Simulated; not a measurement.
MgO:
```cif
data_Mg2O2
_chemical_formula_sum 'Mg2 O2'
_space_group_name_H-M_alt 'P63/mmc'
_space_group_IT_number 194
_space_group_name_Hall '-P 6c 2c'
_cell_length_a 3.45166
_cell_length_b 3.45166
_cell_length_c 4.13954
_cell_angle_alpha 90.000
_cell_angle_beta 90.000
_cell_angle_gamma 120.000
loop_
_atom_site_label
_atom_site_type_symbol
_atom_site_symmetry_multiplicity
_atom_site_Wyckoff_symbol
_atom_site_fract_x
_atom_site_fract_y
_atom_site_fract_z
_atom_site_occupancy
Mg1 Mg 2 c 0.33333 0.66667 0.25000 1
O1 O 2 d 0.66667 0.33333 0.25000 1
```

Relaxed at zero pressure with LDA in a plane-wave PAW code.

Question: The volume is raised by 9 % and shape and atoms relax at that volume. What pressure results, and how do the axes share the change?

Answer: -10.2 GPa; a 3.1 %, b 3.1 %, c 2.5 %; the energy rises by 33 meV/atom.

Question: The gap sampled on the k-mesh is 3.49 eV before. And after?

Answer: 3.07 eV.

Question: Give the new structure.

Answer: 
Space group P6₃/mmc (No. 194); a = 3.5598 Å, b = 3.5598 Å, c = 4.2422 Å, α = 90.00°, β = 90.00°, γ = 120.00°

```tsv
atom	site	symmetry	x	y	z
Mg	2c	-6m2	0.3333	0.6667	0.2500
O	2d	-6m2	0.6667	0.3333	0.2500
```

The phase is kept; no other phase was compared at this pressure.

Space group P6_3/mmc. The first step of the workflow began from a Materials Project structure, measured or hypothetical; the Crystallography Open Database copy checked does not list it. It is not the phase usual at ambient conditions (space group No. 225). The LDA relaxation kept the symmetry of its start; its stability against distortions is not shown here.

Potentials: the earlier of the program's two PAW sets. The files were generated under PBE; for other functionals the program regenerates the frozen cores, and for LDA and PBEsol the local potential too.
